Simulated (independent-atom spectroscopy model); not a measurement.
## CaHo₂Se₄: ion backscattering

Material: CaHo₂Se₄, density 5.796 g/cm³ (from a DFT-relaxed cell). Simulated ion backscattering from a thin film (Rutherford cross sections with L'Ecuyer screening, mean atomic weights, no energy loss or resonances); ideal resolution, and atoms about as light as the ion give no peak.

Conditions: 0.1 MeV ¹H ions, scattering angle 150°.

| energy (keV) | assignment | relative intensity | kinematic factor | cross section (b/sr) |
| --- | --- | --- | --- | --- |
| 91.0 | Ca | 5.0 | 0.9104 | 57.9 |
| 95.4 | Se | 56.2 | 0.9535 | 163 |
| 97.7 | Ho | 100.0 | 0.9775 | 579 |

Task: How do the shares of the listed intensity compare with the atomic fractions?

Result: Ho: 62.0 % of the intensity, 28.6 % of the atoms; Se: 34.9 % of the intensity, 57.1 % of the atoms; Ca: 3.1 % of the intensity, 14.3 % of the atoms. The Rutherford cross section grows roughly as Z².
